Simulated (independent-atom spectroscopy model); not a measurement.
Simulated: specular X-ray reflectivity by Parratt recursion with Névot-Croce roughness and Henke factors; no beam divergence or background; θ is the grazing angle of incidence, not 2θ. Photon energy 8047.8 eV (λ = 1.5406 Å).

**Question.** A film of Al₂O₃ lies on GaN (density 6.15 g/cm³, roughness 0.6 nm). What thickness, density and surface roughness give this curve?

```
θ (°)  log₁₀ R
  0.1     0.00
 0.15    -0.01
  0.2    -0.01
 0.25    -0.02
  0.3    -0.06
 0.35    -0.85
  0.4    -1.07
 0.45    -1.58
  0.5    -2.51
 0.55    -2.53
  0.6    -2.21
 0.65    -2.26
  0.7    -2.57
 0.75    -3.13
  0.8    -3.33
 0.85    -3.02
  0.9    -2.94
 0.95    -3.09
    1    -3.44
 1.05    -3.83
  1.1    -3.70
 1.15    -3.51
  1.2    -3.52
 1.25    -3.70
  1.3    -4.03
 1.35    -4.20
  1.4    -4.04
 1.45    -3.94
  1.5    -3.99
 1.55    -4.19
  1.6    -4.43
 1.65    -4.47
  1.7    -4.36
 1.75    -4.32
  1.8    -4.40
 1.85    -4.58
  1.9    -4.73
 1.95    -4.73
    2    -4.66
 2.05    -4.66
```

**Answer.** The curve was made with thickness 15.2 nm, density 3.78 g/cm³ and roughness 0.17 nm. In a fit the fringe spacing fixes the thickness, the fringe contrast the density (the film is lighter than the substrate, whose critical angle can dominate), and the decay at high angle the roughness. Three successive clear minima on this grid, from 1.35° to 1.9°, give λ/(2Δsin θ) ≈ 16 nm without a refraction correction.
